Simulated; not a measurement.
**Frozen-phonon scan for Cu3Au (Cu3Au type)**

Cu₃Au (Cu3Au type)

```
Cu3Au
1.0
    7.56101     0.00000     0.00000
    3.78050     3.78050     0.00000
    0.00000     0.00000     3.78050
Cu Au
6 2
Direct
  0.75000   0.50000   0.50000
  0.25000   0.50000   0.50000
  0.00000   0.50000   0.00000
  0.50000   0.50000   0.00000
  0.25000   0.00000   0.50000
  0.75000   0.00000   0.50000
  0.00000   0.00000   0.00000
  0.50000   0.00000   0.00000
```

A phonon eigenvector at M = (0.5, 0.5, 0.0) is frozen into this cell: atom i moves by Q times the vector below, so Q is the largest atomic displacement, in Å. The cell is held. It is one choice among 2 degenerate patterns. (q is in reciprocal vectors of the primitive cell; the cell shown is doubled to hold the pattern.)

```
atom       x       y      z
----  ------  ------  -----
Cu3   -0.996   0.000  0.000
Cu4    0.996   0.000  0.000
Au7    0.000  -1.000  0.000
Au8    0.000   1.000  0.000
```

Atoms not listed stay in place.

All values below come from PBE (plane waves to 420 eV, PAW, scalar-relativistic). k mesh 12×12×12 (Γ-centred), Fermi-Dirac smearing 0.05 eV. Energies are smeared free energies. Stress and pressure are positive under compression. With partly filled bands, energies and forces of such displacements shift with the k mesh and the smearing. Cu3Au is run without spin polarisation. Cu3Au was relaxed with its symmetry unable to fall. Spin-orbit coupling is left out, though Au is heavy. ΔE is measured from the undisplaced structure.

```csv
Q (Å),ΔE (meV/cell),P (GPa),−dE/dQ from forces (eV/Å)
-0.180,189,0.9,2.114
-0.150,131,0.6,1.751
-0.120,84,0.4,1.396
-0.090,47,0.2,1.044
-0.060,21,0.1,0.695
-0.030,5,0.0,0.347
0.000,0,0.0,0.000
0.030,5,0.0,-0.347
0.060,21,0.1,-0.695
0.090,47,0.2,-1.044
0.120,84,0.4,-1.396
0.150,131,0.6,-1.751
0.180,189,0.9,-2.114
```

Key numbers:

| Property | Result |
|---|---|
| Energy at Q = 0.180 Å | 189 meV/cell |
| Space group of the distorted cell | Cmmm (No. 65), lowered from Pm-3m |
| Symmetry of the curve | even: the same for both signs |
| Shape of the curve | a single well with its minimum at or next to zero displacement |
| Harmonic wavenumber from the curvature (finite differences) | 78 cm⁻¹ |
| Wavenumber by perturbation theory (DFPT, on another k mesh) | 78 cm⁻¹ |

The 13 points together took roughly 30 core-minutes.

(For displaced atoms, the force is minus the slope of the energy, and its curvature is a force constant, which sets phonon frequencies.)
